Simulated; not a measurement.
K₃IO (anti-perovskite, Pm-3m), the unnamed program at the PBE level (PAW). The conduction-band minimum lies at Γ, with 1 equivalent valley. Second derivatives d²E/dk² of the lowest band at one valley (eV·Å²), along Cartesian directions:

| direction | d²E/dk² |
|---|---|
| [100] | 23.77 |
| [010] | 23.77 |
| [001] | 23.77 |
| [110] | 23.77 |
| [101] | 23.77 |
| [011] | 23.77 |

Q: Find the principal effective masses, the density-of-states mass and the conductivity mass.

A: Off-diagonal terms follow from H_xy = H[110] − (H_xx + H_yy)/2, and m*/mₑ = 7.620 eV·Å² over each eigenvalue: 0.32, 0.32, 0.32. One valley's DOS mass (m₁m₂m₃)^(1/3) = 0.32, conductivity mass 3/(Σ 1/mᵢ) = 0.32 mₑ.

Q: What effective density of states Nc follows at 300 K for parabolic valleys?

A: Nc = 2.509e19 × 1 × (0.32)^(3/2) ≈ 4.5e18 cm⁻³.

The workflow started from an entry of the Crystallography Open Database (COD). Its standing as an ambient phase is unchecked. Symmetry was held in the PBE relaxation; whether a distortion lowers the energy is not shown. Scalar-relativistic: spin–orbit coupling is off unless named, which matters more the heavier the elements.

Potentials: the later of the program's two PAW sets.

Edges and masses are those of Kohn–Sham bands, whose gap is no quasiparticle gap.
